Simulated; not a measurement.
# How far is this ScAl₂ from the hull?

The calculation used an electronic-structure code, DFT PBE, scalar-relativistic, plane waves, PAW. Settings: cutoff 420 eV, Γ-centred meshes spaced at most about 0.3 Å⁻¹, and about 0.25 Å⁻¹ or finer for metals (2π included), Gaussian smearing. Spin is collinear in cells that carry moments; the others ran without spin or lost their moments.

Formation energies are uncorrected and refer to the elements' standard structures at the same level.

These are static total energies at zero pressure. Another magnetic order may lie lower.

The competitors are the elements and 5 reference phases of this chemical system (from databases or known types: Sc2Al, Sc3Al, ScAl, ScAl2, ScAl3), relaxed at the same level; other known phases may be missing.

The candidate was reached from: random cell.

```
Sc Al
1.0
     4.69075    0.00000    0.00000
     0.00000    4.69075    0.00000
     0.00000    0.00000    6.13383
Sc Al
2 4
Direct
  0.50000 0.00000 0.50000
  0.00000 0.50000 0.50000
  0.50000 0.50000 0.77654
  0.50000 0.00000 0.00000
  0.00000 0.50000 0.00000
  0.50000 0.50000 0.22346
```

**Question.** Is it stable, and against what?

**Answer.** Not the lowest form: another structure of the same formula lies lower. Its formation energy is 0.130 eV/atom. The lowest competing phase at this composition is this:

```json
{"phase": "ScAl2", "space group": "Fd-3m (No. 227)", "source": "Materials Project", "share of atoms": "1.0000", "ΔE_f (eV/atom)": "-0.483"}
```

The candidate lies 0.61 eV/atom above this phase. The candidate matches no cell in the subsets of the Crystallography Open Database and the Materials Project at hand. A phase this far over the hull is unlikely to be made. It carries parallel moments up to 0.4 μB.
